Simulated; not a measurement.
Consider the following.

SnO2:
```yaml
crystal:
  lattice:
    - [4.78976, 0.00000, 0.00000]
    - [0.00000, 5.82391, 0.00000]
    - [0.00000, 0.00000, 5.30541]
  atoms:
    - { symbol: Sn, position: [0.00000, 0.66516, 0.25000] }
    - { symbol: Sn, position: [0.50000, 0.83484, 0.75000] }
    - { symbol: Sn, position: [0.50000, 0.16516, 0.25000] }
    - { symbol: Sn, position: [0.00000, 0.33484, 0.75000] }
    - { symbol: O, position: [0.76989, 0.39294, 0.07817] }
    - { symbol: O, position: [0.73011, 0.10706, 0.57817] }
    - { symbol: O, position: [0.73011, 0.89294, 0.07817] }
    - { symbol: O, position: [0.76989, 0.60706, 0.57817] }
    - { symbol: O, position: [0.23011, 0.60706, 0.92183] }
    - { symbol: O, position: [0.26989, 0.89294, 0.42183] }
    - { symbol: O, position: [0.26989, 0.10706, 0.92183] }
    - { symbol: O, position: [0.23011, 0.39294, 0.42183] }
```

This is the PBE-relaxed structure. Cartesian axes are those of the cell as given.

**Question.** All from DFT-PBE with PAW potentials, unless another level is named. Give the electron effective mass.

**Answer.** 0.16 mₑ (isotropic).

**Question.** Predict the gap with spin–orbit coupling.

**Answer.** 0.99 eV.

**Question.** And the formation energy from the elements (no fitted shifts)?

**Answer.** -1.58 eV/atom.

**Question.** Give the valence-band maximum.

**Answer.** on the Γ–X line, 77 % of the way from Γ (k = 0.385, 0.000, 0.000 in fractions of the reciprocal vectors).

Space group Pbcn. This is a known high-pressure phase of the composition, computed here at zero pressure and temperature. Symmetry was held in the PBE relaxation; whether a distortion lowers the energy is not shown. The references are the lowest solids computed at this level, not always the standard phases (solids in place of the gases). Spin–orbit coupling is left out wherever it is not named.

Potentials: the earlier of the program's two PAW sets.
